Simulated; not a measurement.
Cs$_{2}$SnI$_{6}$ (K2PtCl6 type, space group Fm-3m)

```cif
data_Cs2I6Sn
_chemical_formula_sum 'Cs2 Sn1 I6'
_space_group_name_H-M_alt 'P 1'
_space_group_IT_number 1
_cell_length_a 8.37088
_cell_length_b 8.37088
_cell_length_c 8.37088
_cell_angle_alpha 60.000
_cell_angle_beta 60.000
_cell_angle_gamma 60.000
loop_
_space_group_symop_operation_xyz
  'x, y, z'
loop_
_atom_site_label
_atom_site_type_symbol
_atom_site_fract_x
_atom_site_fract_y
_atom_site_fract_z
_atom_site_occupancy
Cs1 Cs 0.25000 0.25000 0.25000 1
Cs2 Cs 0.75000 0.75000 0.75000 1
Sn1 Sn 0.00000 0.00000 0.00000 1
I1 I 0.75631 0.24369 0.24369 1
I2 I 0.24369 0.75631 0.75631 1
I3 I 0.24369 0.75631 0.24369 1
I4 I 0.75631 0.24369 0.75631 1
I5 I 0.24369 0.24369 0.75631 1
I6 I 0.75631 0.75631 0.24369 1
```

Equation-of-state scan: isotropic scaling of the cell above, V₀ being its volume. The atoms relax within the cell's symmetry.

Computed with r2SCAN (plane waves to 500 eV, PAW, scalar-relativistic). k mesh 5×5×5 (Γ-centred), Fermi-Dirac smearing 0.05 eV. The energy includes the smearing's −TS. Compression counts positive. Cs2SnI6 was relaxed with its symmetry unable to fall. Spin-orbit coupling is left out, though I is heavy. The zero of ΔE is the relaxed starting cell.

Problem. What ΔE (meV/atom) and P (GPa) does the calculation give at V/V₀ = 0.893, 0.973, 1.027, 1.053, 1.107?

Solution. 
| V/V₀ | ΔE (meV/atom) | P (GPa) |
|---|---|---|
| 0.893 | 22.4 | 1.70 |
| 0.973 | 1.1 | 0.30 |
| 1.027 | 1.0 | -0.26 |
| 1.053 | 3.6 | -0.43 |
| 1.107 | 12.5 | -0.70 |

(A scan under strain: stresses follow from slopes of the energy per volume, elastic moduli from its curvatures.)
